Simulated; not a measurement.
Starting cell, VN (rock salt):

```
CELL_PARAMETERS angstrom
      0.00000     2.05840     2.05840
      2.05840     0.00000     2.05840
      2.05840     2.05840     0.00000
ATOMIC_POSITIONS crystal
  N  0.00000 0.00000 0.00000
  V  0.50000 0.50000 0.50000
```

Scan: atom 2 (V, nearest neighbour N at 2.058 Å; its periodic images, 2.9 Å or more away, move with it) is displaced towards the nearest neighbour, direction (-1.000, 0.000, 0.000) in Cartesian axes, by s. The other atoms stay.

The numbers are results of PBE (plane waves to 420 eV, PAW, scalar-relativistic), not measurements. k mesh 16×16×16 (Γ-centred), Fermi-Dirac smearing 0.05 eV. The energy includes the smearing's −TS. Left out: 2 of 11 points, with atoms too close for the PAW data. With partly filled bands, energies and forces of such displacements shift with the k mesh and the smearing. VN is run without spin polarisation. VN was relaxed with its symmetry unable to fall. The zero of ΔE is the undisplaced structure.

The scan covers s from -0.328 to 0.328 Å in 9 points.

Problem. Is this a single well or a double well?

Solution. A single well with its minimum at or next to zero displacement.

Problem. Is the energy the same for equal positive and negative displacements?

Solution. Even: the same for both signs. With its periodic images moving along, the atom's site symmetry in this cell is m-3m.

Problem. What force acts on the atom along the line at s = -0.328 Å?

Solution. 3.69 eV/Å.

Problem. What is the energy change at s = 0.328 Å?

Solution. 443 meV/cell.

Problem. What is the force constant k = d²E/ds² of this move at s = 0?

Solution. 5.20 eV/Å².

(For displaced atoms, the force is minus the slope of the energy, and its curvature is a force constant, which sets phonon frequencies.)
